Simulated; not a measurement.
Phonons of a relaxed structure of Hf by density-functional perturbation theory (low response-accuracy setting, no LO–TO term) at Γ and zone-boundary points with q components 0 or ½ of the primitive reciprocal vectors. The numbers are results of PBE (plane waves to 420 eV, PAW, scalar-relativistic), not measurements. Γ-centred k-mesh 18×18×10, Fermi–Dirac smearing 0.05 eV. The values are rounded to 5 cm⁻¹; in metals and narrow-gap cells they move by 10 % and more with mesh and smearing.

```
CELL_PARAMETERS angstrom
      3.20421     0.00000     0.00000
     -1.60210     2.77493     0.00000
      0.00000     0.00000     5.06898
ATOMIC_POSITIONS crystal
  Hf 0.66667 0.33333 0.75000
  Hf 0.33333 0.66667 0.25000
```

Space group P6₃/mmc (No. 194), hcp (Mg type).

Is this structure dynamically stable at those wavevectors?

No instability shows at these points (nothing beyond 15i cm⁻¹, the threshold used here). Other wavevectors were not sampled, so this does not prove stability.

Give the phonon wavenumbers.


```csv
q,wavenumbers (cm⁻¹; i marks imaginary)
Γ,"0 (×3), 80 (×2), 95"
"M (½, 0, 0)","65, 70, 115, 120, 130, 135"
"A (0, 0, ½)","55 (×4), 105 (×2)"
"L (½, 0, ½)","100 (×4), 150 (×2)"
```

No spin polarisation in the result.
